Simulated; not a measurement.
ZnSnN2:
```
ZnSnN2
1.0
    1.58769     0.91665     5.15522
   -1.58769     0.91665     5.15522
    0.00000    -1.83331     5.15522
Sn Zn N
1 1 2
Direct
  0.00000   0.00000   0.00000
  0.50000   0.50000   0.50000
  0.25285   0.25285   0.25285
  0.74715   0.74715   0.74715
```

Relaxed with PBE+D3(BJ). Special points in fractions of this cell's reciprocal vectors: Γ (0.000, 0.000, 0.000); T (0.500, 0.500, 0.500); H2 (0.812, 0.188, 0.500); H0 (0.500, -0.188, 0.188); L (0.500, 0.000, 0.000); S0 (0.344, -0.344, 0.000); S2 (0.656, 0.000, 0.344); F (0.500, 0.000, 0.500).

Problem. List the band energies nearest the valence-band maximum at these points for the unnamed program at the PBE+D3(BJ) level (PAW).

Solution. In eV from the valence-band maximum; about four levels below and three above (degenerate sets whole), none deeper than 8.9 eV; points with the same levels are listed once.

| k | below | above |
|---|---|---|
| Γ | -0.99 -0.99 -0.80 -0.18 -0.18 | 0.66 3.41 8.14 |
| T | -0.62 -0.62 -0.60 -0.60 | 3.11 3.74 7.84 |
| H2 | -4.09 -3.49 -1.51 -1.46 | 3.88 4.49 7.09 |
| L | -2.67 -2.62 -2.08 -1.36 | 3.03 4.19 6.92 |
| S0 | -4.68 -3.32 -1.76 -1.34 | 3.72 5.13 6.73 |
| F | -3.12 -2.83 -0.12 -0.06 | 0.71 3.63 7.61 |

Space group R-3m. The cell is a constructed one: a structure type filled with these elements; neither database checked (COD, Materials Project) lists it. Its standing as an ambient phase is unchecked. The PBE+D3(BJ) relaxation kept the symmetry of its start; its stability against distortions is not shown here. Scalar-relativistic: spin–orbit coupling is off unless named, which matters more the heavier the elements.

Potentials: the earlier of the program's two PAW sets.
